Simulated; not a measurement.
A run. Input:

Input:
```yaml
crystal:
  lattice:
    - [0.0, 3.6406071695, 3.6406071695]
    - [3.6406071695, 0.0, 3.6406071695]
    - [3.6406071695, 3.6406071695, 0.0]
  atoms:
    - { symbol: Cs, position: [0.0, 0.0, 0.0] }
kpoints:
  mp_grid: { grid: [10, 10, 10] }
basis: { xc_grid: 2 }
hamiltonian:
  xc: lda
  pseudopotentials: { kind: paw }
scf:
  occupations: { method: gaussian, width: 0.1 }
relax:
  f_tol: 0.002
  max_steps: 60
  cell: { stress_tol: 0.004 }
output: { eigenvalues: true }
```

Output (shortened):

```
Pseudopotential: Cs, paw, valence charge 9
Functional definition: SPW92
Crystal: 1 atoms, lattice volume = 96.505 Å³
Basis set: ecut = 420 eV, 1917 PW (Γ), exchange–correlation on 72×72×72 points (8 copies of the dense FFT grid, shifted against one another)
Bands: 9, of which v1, the nominal top of the filled ones, is band 5 counted from 1 (4 counted from 0)
Symmetry: 48 space group operations
Space group: Fm-3m (ITA 225), of the structure as read, at distance tolerance 4.6e-5 Å
k-points: 47 of 1000
SCF iter   1: F=—  HF=-5504.868416 eV  |F-HF|=—  |Δ(HF+E_count)|=         —  Δρ=2.16e-3  dr2=3.09e-3  ethr=1.77e-3  ⟨swp⟩=5.9  Hψ=3436  notcnv=0
preconditioner: auto → Kerker (q_TF=auto, 1.837 Å⁻¹)
SCF iter   2: F=—  HF=-5504.867715 eV  |F-HF|=—  |Δ(HF+E_count)|=   7.01e-4  Δρ=1.18e-3  dr2=1.08e-3  ethr=3.43e-5  ⟨swp⟩=2.8  Hψ=1005  notcnv=0
SCF iter   3: F=—  HF=-5504.867726 eV  |F-HF|=—  |Δ(HF+E_count)|=   1.16e-5  Δρ=2.20e-4  dr2=1.16e-4  ethr=1.20e-5  ⟨swp⟩=2.1  Hψ=641  notcnv=0
SCF iter   4: F=—  HF=-5504.867773 eV  |F-HF|=—  |Δ(HF+E_count)|=   4.70e-5  Δρ=9.18e-5  dr2=1.82e-5  ethr=1.29e-6  ⟨swp⟩=1.5  Hψ=443  notcnv=0
SCF iter   5: F=—  HF=-5504.867778 eV  |F-HF|=—  |Δ(HF+E_count)|=   5.17e-6  Δρ=3.28e-5  dr2=1.91e-6  ethr=2.02e-7  ⟨swp⟩=1.5  Hψ=443  notcnv=0
SCF iter   6: F=-5504.867779 eV  HF=-5504.867779 eV  |F-HF|=5.19e-9  |Δ(HF+E_count)|=   2.93e-7  Δρ=4.37e-6  dr2=3.44e-8  ethr=1.11e-9  ⟨swp⟩=3.9  Hψ=1889  notcnv=0
SCF 1 converged in 6 iterations: F = -5504.867779 eV  dr2 = 3.44e-8
relax step   1: F+E_penalty+E_count = -5504.86777866 eV  Δ(F+E_penalty+E_count) = +0.000e0 eV  max|allowed force component| = 0.000e0 eV/Å  Δτ_max = 0.0000 Å  P = +0.014 GPa  Ω = 96.505 Å³  (6 SCF iters, dr2 threshold 1.00e-7 eV, accepted)
Crystal: 1 atoms, lattice volume = 96.550 Å³
iter 1 solved again at ethr=4.69e-10 eV; its pass at ethr=3.10e-3 eV (dr2=4.22e-8 eV) is discarded
SCF iter   1: F=—  HF=-5504.867782 eV  |F-HF|=—  |Δ(HF+E_count)|=         —  Δρ=5.80e-6  dr2=7.39e-8  ethr=4.69e-10  ⟨swp⟩=3.5  Hψ=4007  notcnv=0
preconditioner: auto → Kerker (q_TF=auto, 1.837 Å⁻¹)
SCF iter   2: F=—  HF=-5504.867782 eV  |F-HF|=—  |Δ(HF+E_count)|=  3.67e-10  Δρ=3.92e-6  dr2=3.50e-8  ethr=4.69e-10  ⟨swp⟩=1.6  Hψ=454  notcnv=0
SCF iter   3: F=—  HF=-5504.867782 eV  |F-HF|=—  |Δ(HF+E_count)|=   1.64e-9  Δρ=6.72e-7  dr2=8.13e-10  ethr=3.89e-10  ⟨swp⟩=2.6  Hψ=629  notcnv=0
SCF iter   4: F=-5504.867782 eV  HF=-5504.867782 eV  |F-HF|=5.46e-11  |Δ(HF+E_count)|=  2.59e-10  Δρ=1.81e-7  dr2=7.11e-11  ethr=5.30e-12  ⟨swp⟩=4.0  Hψ=1259  notcnv=0
SCF 2 converged in 4 iterations: F = -5504.867782 eV  dr2 = 7.11e-11
relax step   2: F+E_penalty+E_count = -5504.86778226 eV  Δ(F+E_penalty+E_count) = -3.601e-6 eV  max|allowed force component| = 0.000e0 eV/Å  Δτ_max = 0.0000 Å  P = +0.013 GPa  Ω = 96.550 Å³  energy of the carried Pulay correction = -9.065e-8 eV  (4 SCF iters, …
Crystal: 1 atoms, lattice volume = 97.023 Å³
iter 1 solved again at ethr=2.10e-8 eV; its pass at ethr=3.10e-3 eV (dr2=1.89e-6 eV) is discarded
SCF iter   1: F=—  HF=-5504.867801 eV  |F-HF|=—  |Δ(HF+E_count)|=         —  Δρ=2.12e-5  dr2=1.05e-6  ethr=2.10e-8  ⟨swp⟩=3.0  Hψ=4087  notcnv=0
preconditioner: auto → Kerker (q_TF=auto, 1.836 Å⁻¹)
SCF iter   2: F=—  HF=-5504.867800 eV  |F-HF|=—  |Δ(HF+E_count)|=   3.15e-7  Δρ=1.43e-5  dr2=5.16e-7  ethr=1.17e-8  ⟨swp⟩=1.0  Hψ=423  notcnv=0
SCF iter   3: F=—  HF=-5504.867800 eV  |F-HF|=—  |Δ(HF+E_count)|=   1.78e-7  Δρ=3.04e-6  dr2=1.23e-8  ethr=5.74e-9  ⟨swp⟩=2.6  Hψ=616  notcnv=0
SCF iter   4: F=—  HF=-5504.867800 eV  |F-HF|=—  |Δ(HF+E_count)|=   7.90e-9  Δρ=6.44e-7  dr2=4.77e-10  ethr=1.37e-10  ⟨swp⟩=2.3  Hψ=642  notcnv=0
SCF iter   5: F=-5504.867800 eV  HF=-5504.867800 eV  |F-HF|=4.18e-11  |Δ(HF+E_count)|=  4.66e-10  Δρ=1.61e-7  dr2=4.96e-11  ethr=4.42e-12  ⟨swp⟩=4.0  Hψ=1264  notcnv=0
SCF 3 converged in 5 iterations: F = -5504.867800 eV  dr2 = 4.96e-11
relax step   3: F+E_penalty+E_count = -5504.86780020 eV  Δ(F+E_penalty+E_count) = -1.794e-5 eV  max|allowed force component| = 0.000e0 eV/Å  Δτ_max = 0.0000 Å  P = +0.000 GPa  Ω = 97.023 Å³  energy of the carried Pulay correction = -1.047e-6 eV  (5 SCF iters, …
Crystal: 1 atoms, lattice volume = 97.023 Å³
iter 1 solved again at ethr=9.37e-8 eV; its pass at ethr=3.10e-3 eV (dr2=8.44e-6 eV) is discarded
SCF iter   1: F=—  HF=-5504.867802 eV  |F-HF|=—  |Δ(HF+E_count)|=         —  Δρ=3.07e-7  dr2=3.87e-11  ethr=9.37e-8  ⟨swp⟩=3.3  Hψ=4828  notcnv=0
preconditioner: auto → Kerker (q_TF=auto, 1.836 Å⁻¹)
SCF iter   2: F=—  HF=-5504.867801 eV  |F-HF|=—  |Δ(HF+E_count)|=   2.22e-7  Δρ=2.59e-7  dr2=4.03e-11  ethr=4.30e-13 (applied; sched 1.00e-12)  ⟨swp⟩=3.3  Hψ=880  notcnv=0
SCF iter   3: F=—  HF=-5504.867801 eV  |F-HF|=—  |Δ(HF+E_count)|=  2.00e-11  Δρ=1.14e-7  dr2=1.52e-11  ethr=4.48e-13 (applied; sched 1.00e-12)  ⟨swp⟩=1.6  Hψ=452  notcnv=0
SCF iter   4: F=—  HF=-5504.867801 eV  |F-HF|=—  |Δ(HF+E_count)|=  1.55e-11  Δρ=5.87e-8  dr2=2.48e-12  ethr=1.68e-13 (applied; sched 1.00e-12)  ⟨swp⟩=2.6  Hψ=645  notcnv=0
SCF iter   5: F=—  HF=-5504.867801 eV  |F-HF|=—  |Δ(HF+E_count)|=  2.73e-12  Δρ=2.55e-8  dr2=4.44e-13  ethr=2.75e-14 (applied; sched 1.00e-12)  ⟨swp⟩=2.4  Hψ=580  notcnv=0
SCF iter   6: F=-5504.867801 eV  HF=-5504.867801 eV  |F-HF|=0.00e0  |Δ(HF+E_count)|=  2.73e-12  Δρ=6.38e-9  dr2=2.86e-14  ethr=1.00e-12  ⟨swp⟩=3.0  Hψ=1588  notcnv=0
SCF 4 converged in 6 iterations: F = -5504.867801 eV  dr2 = 2.86e-14
relax step   4: F+E_penalty+E_count = -5504.86780131 eV  Δ(F+E_penalty+E_count) = -1.112e-6 eV  max|allowed force component| = 0.000e0 eV/Å  Δτ_max = 0.0000 Å  P = +0.000 GPa  Ω = 97.023 Å³  stress off target by 2.63e-4 GPa  SCF on the basis re-selected at …
basis re-selected at this cell: Δ(F+E_penalty+E_count) = -1.112e-6 eV, ΔP = +0.000 GPa vs the last step
SCF converged after 6 iterations
Stability not checked: this state was not tested for a lower state beside it, because too few of the mixer's solves of this state at the end of the SCF gave a …
Free energy (F): -5504.867801 eV
Harris-Foulkes:  -5504.867801 eV  (|F-HF|=0.00e0)
Internal energy: -5504.860387 eV  (E = F + TS)
E sigma→0 (E₀):  -5504.864094 eV
Entropy (-TS):   -0.007414 eV (-7.414 meV/atom)
Fermi energy:    2.755915 eV
--- Per-component energies (eV) ---
  E_band       = -86.463316
  E_kinetic    = 141.245854
  E_local      = -363.957421  (includes V_loc(G=0)·N_el)
  E_nonlocal   = 32.777635
  E_hartree    = 125.807979
  E_xc         = -171.418032
  E_vxc        = -124.796214  (∫ρ·V_xc dr)
  E_paw        = -4903.018621  (= ΣΔE_a)
  E_vpaw       = -23.349126  (= ΣTr[D̂ρ^β])
  E_aug_tail   = -0.000001  (compensation charges beyond the density's cutoff)
  E_ewald      = -366.568337
  E_core_change = 0.270556  (= ΣΔE_core)
  E_smearing   = -0.007414  (= −TS)
  E_closure    = 0.000000  (closes the sum)
  Σ components = -5504.867801   (vs F -5504.867801, Δ=0.00e0)
  [band-id]    e_kinetic+e_local+e_nonlocal+2·e_hartree+e_vxc+e_vpaw+e_augmentation_tail = -86.463314   (vs E_band -86.463316, Δ=2.61e-6)
--- Forces (eV/Å), atoms counted from 1 ---
  atom   1  Cs     0.00000000     0.00000000     0.00000000
  max |Σ_I F_I| component: 0.0 eV/Å
--- Stress (GPa, compression-positive) ---
        0.000263       0.000000       0.000000
        0.000000       0.000263       0.000000
        0.000000       0.000000       0.000263
  P = ⅓ Tr σ = 0.0003 GPa (0.003 kbar)
--- Band table (eV; the first three rows and the last of 47) ---
  k-point 0: bands = ["-21.0313", "-7.6616", "-7.6616", "-7.6616", "0.9052", "5.2642", "5.2642", "5.2642", "6.5296"]
  k-point 1: bands = ["-21.0300", "-7.6864", "-7.6647", "-7.6647", "1.0312", "5.0483", "5.3214", "5.3214", "6.4182"]
  k-point 2: bands = ["-21.0265", "-7.7499", "-7.6729", "-7.6729", "1.3848", "4.6277", "5.3948", "5.3948", "6.3283"]
  k-point 46: bands = ["-21.0131", "-7.8438", "-7.7999", "-7.7528", "3.4089", "3.9372", "4.1958", "5.1919", "7.5774"]
--- Relaxed structure (3 steps of the walk, 3 accepted, 1 SCFs on fresh bases) ---
  F+E_penalty+E_count = -5504.86780131 eV   max|allowed force component| = 0.000e0 eV/Å   (the final SCF, on the basis selected at the relaxed cell)
  cell:  # Å, volume = 97.0229 Å³
    - [0.0, 3.647104045806256, 3.647104045806256]
    - [3.647104045806256, 0.0, 3.647104045806256]
    - [3.647104045806256, 3.647104045806256, 0.0]
  atoms:
    - { symbol: Cs, position: [0.0, 0.0, 0.0] }
```

Cost: around 15 core-seconds (rough) on shared cores.

The first step of the workflow began from a Materials Project structure, measured or hypothetical; the Crystallography Open Database files this formula in space group No. 225, but the cells were not matched. It is not the phase usual at ambient conditions (space group No. 229). The LDA relaxation kept the symmetry of its start; its stability against distortions is not shown here. Spin–orbit coupling is left out wherever it is not named.

Potentials: the later of the program's two PAW sets.

The program is a plane-wave DFT code.
